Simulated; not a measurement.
A 12-atom cell of Hf3GeO8 built on monoclinic HfO2 (relaxed group P1) at its r2SCAN geometry, run at 2 levels of theory. All values are calculated for a non-magnetic cell, which may be hypothetical.

The PBE+SOC input:
```yaml
crystal:
  lattice:
    - [5.0429829316, 0.1020916337, 0.0911940989]
    - [0.1038542546, 5.0048357341, 0.0950167525]
    - [-0.7735052965, 0.0773760053, 5.2694547817]
  atoms:
    - { symbol: Hf, position: [0.2624396257, 0.4623674341, 0.719088964] }
    - { symbol: Hf, position: [0.7256268634, 0.9652676888, 0.7809962287] }
    - { symbol: Hf, position: [0.7210681838, 0.5316909822, 0.280656184] }
    - { symbol: Ge, position: [0.2327940357, 0.0313329855, 0.19607151] }
    - { symbol: O, position: [0.4812138437, 0.7160614363, 0.9499846975] }
    - { symbol: O, position: [0.5845432621, 0.3046477206, 0.5782060643] }
    - { symbol: O, position: [0.5168780033, 0.2140542133, 0.073407163] }
    - { symbol: O, position: [0.4416871796, 0.8073244246, 0.4342253023] }
    - { symbol: O, position: [0.075028511, 0.2741251888, 0.3803945955] }
    - { symbol: O, position: [0.9721883579, 0.7870807411, 0.1134163995] }
    - { symbol: O, position: [0.9397840621, 0.7062679632, 0.6009280182] }
    - { symbol: O, position: [0.0467480717, 0.1997792217, 0.8926248732] }
kpoints:
  mp_grid: { grid: [6, 6, 6] }
  band_path:
    path:
      - [0.0, 0.0, 0.0]
      - [0.0, 0.0, 0.5]
      - [0.0, -0.5, 0.0]
      - [0.5, 0.0, 0.0]
      - [0.5, 0.5, -0.5]
      - [0.5, 0.5, 0.0]
      - [0.5, 0.0, -0.5]
      - [0.0, 0.5, 0.5]
    npoints: 1
hamiltonian:
  xc: pbe
scf:
  occupations: { method: fixed }
  n_extra_bands: 14
magnetization:
  noncollinear: true
  spin_orbit: true
output:
  forces: true
  stress: true
  eigenvalues: true
```

Main results, then, where recorded, the levels near the gap in eV from the Fermi energy (columns number the bands from 0), one row a point of the path (Γ, X, Y, Z, R₂, T₂, U₂, V₂):
```
Crystal: 12 atoms, lattice volume = 133.251 Å³
Symmetry: 1 space group operations + 1 with time reversal
Magnetic group: BNS 1.2 (UNI 2)
```
```
Basis set: ecut = 420 eV, 2609 PW (Γ)
k-points: 112 of 216 (time reversal used)
SCF converged after 13 iterations
Free energy (F): -56070.170335 eV
Fermi energy:    12.861831 eV
--- Forces (eV/Å), atoms counted from 1 ---
  atom   1  Hf      0.02150    -0.00324      0.01049
  atom   2  Hf    -0.08310      0.00958    -0.03058
  atom   3  Hf    -0.00160    -0.01887    -0.07968
  atom   4  Ge      0.12797    -0.07638      0.00519
  atom   5  O     -0.03814      0.01823      0.05781
  atom   6  O       0.05884      0.00269    -0.04458
  atom   7  O       0.22245      0.12502    -0.08472
  atom   8  O       0.09979    -0.15893      0.23974
  atom   9  O     -0.18120      0.19154      0.18227
  atom  10  O     -0.14466    -0.21688    -0.06702
  atom  11  O       0.03482      0.03026    -0.04244
  atom  12  O     -0.11661      0.09697    -0.14646
--- Stress (GPa, compression-positive) ---
        6.375017       0.113206       0.196003
        0.113206       6.342915      -0.232919
        0.196003      -0.232919       6.161766
  P = ⅓ Tr σ = 6.2932 GPa (62.932 kbar)
```

With PBE+SOC the valence top lies at Γ and the conduction bottom at Z, 4.27 eV higher; the smallest vertical gap, at Z, is 4.30 eV.

HSE06. Against the first input these blocks differ (the band path and keys that only write files left aside):
```yaml
kpoints:
  mp_grid: { grid: [4, 4, 4] }
hamiltonian:
  xc: hse06
scf:
  occupations: { method: fixed }
  n_extra_bands: 7
```
(magnetization left out)

```
Basis set: ecut = 420 eV, 2609 PW (Γ)
k-points: 36 of 64 (time reversal used)
Exchange kernel: α = 0.2500, screened, ω = 0.2079 Å⁻¹, Wigner–Seitz truncation, v(0) = 1045.6659 eV·Å³, q-mesh 4×4×4
hybrid outer 1: dexx = +8.253e-2 eV, tail = 3.24e-3 eV
hybrid outer 2: dexx = +7.963e-6 eV, tail = 4.56e-7 eV, Δε = 8.38e-3 eV, ΔF = 1.38e-2 eV/Å
hybrid outer 3: dexx = +1.065e-8 eV, tail = 6.39e-9 eV, Δε = 1.56e-4 eV, ΔF = 1.34e-4 eV/Å
hybrid SCF converged: 3 outer / 16 inner (+3 warm-up)
Free energy (F): -56015.317174 eV
Fermi energy:    11.721568 eV
--- Forces (eV/Å), atoms counted from 1 ---
  atom   1  Hf    -0.02280      0.01771    -0.02544
  atom   2  Hf      0.04507    -0.00928      0.04592
  atom   3  Hf      0.01079      0.02342      0.07023
  atom   4  Ge    -0.03310      0.01211    -0.00052
  atom   5  O       0.01953    -0.00619      0.00969
  atom   6  O     -0.03777    -0.00404      0.00288
  atom   7  O     -0.10155    -0.04527    -0.02175
  atom   8  O     -0.00796      0.04084    -0.06798
  atom   9  O       0.05119    -0.02495    -0.04155
  atom  10  O       0.04282      0.09181    -0.01637
  atom  11  O     -0.01640    -0.04144    -0.02426
  atom  12  O       0.05019    -0.05472      0.06913
--- Stress (GPa, compression-positive) ---
       -0.184072      -0.113909      -0.215373
       -0.113909      -0.154105       0.104795
       -0.215372       0.104795      -0.350134
  P = ⅓ Tr σ = -0.2294 GPa (-2.294 kbar)
```
```tsv
band_65	band_66	band_67	band_68	band_69	band_70	band_71	band_72
-0.588	-0.322	-0.277	-0.154	0.000	6.213	6.935	7.404
-1.048	-0.739	-0.641	-0.378	-0.093	6.447	7.214	7.540
-0.923	-0.481	-0.380	-0.224	-0.046	6.211	7.209	7.577
-0.692	-0.480	-0.254	-0.161	-0.039	5.972	6.588	7.336
-1.036	-0.990	-0.687	-0.542	-0.510	6.552	7.030	7.100
-1.147	-0.857	-0.593	-0.417	-0.204	6.490	6.726	7.239
-0.960	-0.862	-0.650	-0.597	-0.329	6.387	6.631	7.240
-0.973	-0.879	-0.601	-0.507	-0.476	6.532	6.937	7.404
```

The HSE06 gap is indirect, 5.97 eV (Γ to Z), below the direct gap of 6.01 eV at Z. The mean stress, -0.2 GPa, is small, and the program warns that its thresholds are loose for a hybrid's stress.

The hybrids run on coarser meshes, which limits their stresses and small splittings of levels.

Totals of different functionals, or with and without spin-orbit coupling, can't be compared.

Only the levels marked +SOC include spin-orbit coupling.

The meshes of the hybrids are coarse, so their gaps aren't converged to the digits shown.

Run times: 5 timed runs behind this (inputs of 12 atoms) took 11 s to 2.9 min of wall time each (median 35 s), on one NVIDIA H100 GPU, with 2 threads of AMD EPYC 7R13 (Zen 3). Among them: PBE band structure, 11 s; r2SCAN relaxation, 35 s; HSE06 single point, 1.8 min; PBE relaxation, 2.9 min. This isn't a like-for-like benchmark. The hosts were shared with other jobs. The program was a development build.
